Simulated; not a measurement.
Hf₃B₄ and its competing phases

The calculation used DFT PBE, scalar-relativistic, plane waves, PAW. All cells share a 420 eV cutoff and Γ-centred k meshes spaced about 0.3 Å⁻¹ or finer (0.25 for metals, 2π included). No spin polarisation.

The zero of energy is the elements' standard structures at the same level; no fitted shifts are applied.

All energies are static (0 K, no zero-point motion). The k mesh leaves some 4 meV/atom of noise in the energy of each metallic cell. These runs have no spin–orbit coupling, which can matter for Hf.

The competitors are the elements and 4 reference phases of this chemical system (from databases or known types: HfB, HfB12, HfB2, HfB3), relaxed at the same level; other known phases may be missing.

The candidate was reached from: a cell proposed by chemical analogy.

```
CELL_PARAMETERS angstrom
1.57709 0.91053 9.63204
-1.57709 0.91053 9.63204
0.00000 -1.82107 9.63204
ATOMIC_POSITIONS crystal
Hf 0.00000 0.00000 0.00000
Hf 0.12003 0.12003 0.12003
Hf 0.87997 0.87997 0.87997
B 0.39415 0.39415 0.39415
B 0.72703 0.72703 0.72703
B 0.60585 0.60585 0.60585
B 0.27297 0.27297 0.27297
```

Problem. Where does it stand against these competitors?

Solution. Not stable. Its formation energy is -0.848 eV/atom. The lowest competing mixture at this composition is this:

```json
{"phase": "Hf", "space group": "-", "source": "element", "share of atoms": "0.1429", "ΔE_f (eV/atom)": "-0.0012"}
{"phase": "HfB2", "space group": "P6/mmm (No. 191)", "source": "COD", "share of atoms": "0.8571", "ΔE_f (eV/atom)": "-1.008"}
```

The lowest database cell of Hf (-0.0012) lies slightly below the reference, hence the non-zero entry.

The mixture lies at -0.864 eV/atom, and the candidate lies 16 meV/atom above it (17 meV/atom from unrounded values). The candidate matches no cell in the subsets of the Crystallography Open Database and the Materials Project at hand. That margin is within the range where metastable phases are often made. Phonons aren't part of this comparison. It holds B–B nets (shortest 1.82 Å).
